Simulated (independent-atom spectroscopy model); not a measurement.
Simulated ion backscattering from a thin film (Rutherford cross sections with L'Ecuyer screening, mean atomic weights, no energy loss or resonances); ideal resolution, and atoms about as light as the ion give no peak. Conditions: 2.3 MeV ⁴He ions, scattering angle 165°.

Problem. Which composition gives this spectrum?

```csv
energy (keV),relative intensity
1380,28.0
1758,49.9
2051,100.0
```

In this model the signal per atom, relative to the largest, is 0.0701 for the peak at 1380, 0.250 for the peak at 1758, 1.00 for the peak at 2051.

A. BaNi₂P₂
B. BaNi₉P₅
C. Ba₂Ni₃P₄
D. BaNi₂P₄

Solution. D. Assignments: 1380 P, 1758 Ni, 2051 Ba. Intensity over signal per atom gives P 28.0/0.0701 ≈ 400, Ni 49.9/0.250 ≈ 200, Ba 100.0/1.00 ≈ 100, in the ratio 4 : 2 : 1.
